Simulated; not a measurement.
# How well does gap foretell ε∞?

The table holds gap and ε∞ of 8 crystals, one entry left out.

Methods, by column: ε∞: LDA, linear response, mean over directions (which differ by under 30 %); gap: HSE06, on its own or a semilocal cell. Cells of the HSE06 gaps: its own cell for BaF2, KZnF3, MgF2, α-quartz SiO2, CdF2; the r²SCAN cell for 6H-SiC; the PBEsol cell for SiO2 (Ama2, oS24), Ga3AlN4 (P-43m, cP8).

Started from generated or typed cells, with no claim that the phase is known: 6H-SiC. No claim is made that these are known or stable phases: SiO2 (Ama2, oS24); Ga3AlN4 (P-43m, cP8). Spin–orbit coupling is left out unless named; it moves the gap of BaF2, Ga3AlN4 (P-43m, cP8), CdF2 by under 0.05 eV.

| crystal | E_g (eV) | ε∞ |
|---|---|---|
| BaF2 (fluorite) | 8.74 | 2.47 |
| 6H-SiC | 2.91 | 7.04 |
| SiO2 (Ama2, oS24) | 7.48 | [?] |
| KZnF3 (cubic perovskite) | 6.28 | 2.46 |
| Ga3AlN4 (P-43m, cP8) | 3.62 | 5.39 |
| MgF2 (rutile) | 9.40 | 2.06 |
| α-quartz SiO2 | 7.69 | 2.54 |
| CdF2 (fluorite) | 5.14 | 2.93 |

Question: Fit ln(ε∞) = c + k × ln(gap) by least squares to the 7 complete rows, with the units of the table, and predict the withheld value.

Answer: Logarithms (x, y): BaF2 (2.168, 0.904); 6H-SiC (1.068, 1.952); KZnF3 (1.837, 0.900); Ga3AlN4 (P-43m, cP8) (1.286, 1.685); MgF2 (2.241, 0.723); α-quartz SiO2 (2.040, 0.932); CdF2 (1.637, 1.075). Means: x̄ = 1.754, ȳ = 1.167. Sums of products about the means: Sxx = 1.201, Sxy = −1.185. Slope k = −1.185/1.201 = −0.987; intercept c = 1.167 − (−0.987) × 1.754 = 2.898; r² = 0.91. For SiO2 (Ama2, oS24), x = 2.012, so y = 2.898 + (−0.987) × 2.012 = 0.912 and ε∞ = e^(0.912) = 2.49.

The calculation gives 2.23, 10 % below the estimate. The fitted rows scatter by 15 % (standard error of the fit), so this miss is within the scatter, in the logarithm; the row farthest from the line is CdF2. The usual reason for the trend: the electronic permittivity sums virtual transitions across the gap. The line is a summary of these rows, no law.

ε∞ is the long-wavelength electronic value; dispersion raises indices towards the gap. HSE06 gaps come from coarse meshes and special points. Where several phases of a formula are at hand, those over 0.1 eV/atom above the lowest were not drawn (by r²SCAN where it compared them, else by the largest value; a layered or molecular lowest phase counts only with a dispersion term); other phases could lie lower still. Crystals of Pb, Bi, Tl or Hg, those whose gap spin–orbit coupling moves by over 0.3 eV, and those of Te, I or Sb with no such test at hand were not drawn. The rows are a sample with a lean to familiar crystals, kept because the fitted rows follow a line with r² over 0.75 in the expected sense, which many samples do not; the withheld row is never an end of the range. Limits of the draw: gap 0.2 eV or more above the photon energy; for ε, a gap over 0.5 eV at its level, values under 300, no layered crystals; no unfamiliar magnets, and cubic perovskites only if shown or known to be stable. As a rule kept out of such tables: 4f compounds, open-shell compounds run without a Hubbard term, cells found unstable in the tests at hand, cells close to a higher symmetry, and runs set to a pressure or over 12 % in volume from the crystal's fullest run.
